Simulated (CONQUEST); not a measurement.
CONQUEST run on TiO2 (Pnnm, 6 atoms in the cell; from Materials Project mp-2657, changed as shown): self-consistent single point.

Computed with LDA (PW92), numerical atomic orbitals double-zeta with polarisation (the shipped basis), PseudoDojo norm-conserving potentials made for LDA (CONQUEST).

The change in words: lattice vector b scaled by 1.02. Reference geometry (P4_2/mnm):
```yaml
crystal:
  lattice:
    - [4.59064, 0.00000, 0.00000]
    - [0.00000, 4.59064, 0.00000]
    - [0.00000, 0.00000, 2.95329]
  atoms:
    - { symbol: Ti, position: [0.50000, 0.50000, 0.00000] }
    - { symbol: Ti, position: [0.00000, 0.00000, 0.50000] }
    - { symbol: O, position: [0.69568, 0.69568, 0.50000] }
    - { symbol: O, position: [0.30432, 0.30432, 0.50000] }
    - { symbol: O, position: [0.80432, 0.19568, 0.00000] }
    - { symbol: O, position: [0.19568, 0.80432, 0.00000] }
```

Reference input (self-consistent single point, DFT, LDA (PW92), numerical atomic orbitals double-zeta with polarisation (the shipped basis), PseudoDojo norm-conserving potentials made for LDA): basis = DZP; Diag.MPMeshX, Y, Z = 4 4 6; potentials = PseudoDojo norm-conserving LDA; Grid.GridCutoff = 175 Ha; DM.SolutionMethod = diagon; Diag.kT = 0.000367 Ha; Diag.GammaCentred = true; minE.SCTolerance = 1.0e-06; SC.MaxIters = 100; SC.LinearMixingFactor = 0.5; AtomMove.TypeOfRun = static. This run's input differs from it in these lines:

```diff
@@ -29,3 +29,3 @@
      8.675052337      0.000000000      0.000000000
-     0.000000000      8.675052337      0.000000000
+     0.000000000      8.848553761      0.000000000
      0.000000000      0.000000000      5.580913046
```

Output (repeated stretches shortened):

```
    new_SC_potl: Starting.  Tolerance:  0.10000E-05

    PulayMixSC: Starting Pulay mixing, A_up =  0.500 A_dn =  0.500
    PulayMixSC: Spin non-polarised calculation.
          Harris-Foulkes Energy            :      -185.330173691561214 Ha
          (TS=0 as O(N) or entropic contribution is negligible)
          DFT Total Energy                 :      -184.316938320865233 Ha
          Total number of electrons        :        47.999999999999098
    PulayMixSC: Pulay iteration     1 residual:              0.97266E-02
          Harris-Foulkes Energy            :      -185.476415891459197 Ha
   [... lines left out ...]
          (TS=0 as O(N) or entropic contribution is negligible)
          DFT Total Energy                 :      -185.037568276505937 Ha
          Total number of electrons        :        48.000017871953858
    PulayMixSC: Pulay iteration     8 residual:              0.15654E-05
          Harris-Foulkes Energy            :      -185.037568289213084 Ha
          (TS=0 as O(N) or entropic contribution is negligible)
          DFT Total Energy                 :      -185.037568285948851 Ha
          Total number of electrons        :        48.000017878622373
    PulayMixSC: Pulay iteration     9 residual:              0.54098E-06
    PulayMixSC: Reached SCF tolerance of  0.54098E-06 after      9 iterations
      | Number of electrons      =        48.000018
      |* band energy as 2Tr[K.H] =       -45.813948721669249 Ha
      |  screened ion-ion energy =      -143.477439264232657 Ha
      |  Ha correction           =         0.054822279779622 Ha
      |  XC correction           =         4.198961713234559 Ha
      |* Harris-Foulkes energy   =      -185.037568289213084 Ha
      |* DFT total energy        =      -185.037568285948851 Ha
      |  estimated accuracy      =        -0.000000003264233 Ha

    force: Forces on atoms (Ha/a0)
    force:  Atom   X              Y              Z
    force:     1  -0.0000000000  -0.0000000000  -0.0000000000
    force:     2   0.0000000000   0.0000000000  -0.0000000000
   [... lines left out ...]
    force:     6  -0.0021186097   0.0029875881   0.0000000000

    force: Maximum force :        0.00298759(Ha/a0) on atom         3 in y direction
    force: Force Residual:        0.00299045 Ha/a0
    force: Total stress:          8.20130384    10.81424217     9.15842563 GPa
    force: Average pressure:     -9.39132388 GPa

    force: Finished force
    get_E_and_F: Change in energy during last step of electronic optimisation:  0.35521E-08
```

The run converged in 9 iterations. CONQUEST prints the stress tensor with tension positive. Against the reference run the free energy goes up by 10.1 meV/atom, the pressure goes from -5.08 to -9.39 GPa, the largest force goes from 0.122 to 0.188 eV/Å and the gap on the mesh goes from 1.675 to 1.650 eV.

The program uses no crystal symmetry, so grid and mesh can part values that symmetry would make equal. The atom-centred basis is finite, which shifts total energies, pressures, gaps and forces against plane waves. The structure comes from a collection of computed structures, made at another level of theory; the collection holds predicted forms beside known ones. Its lattice was then scaled.

Cost on one core: around 70 core-seconds (rough).
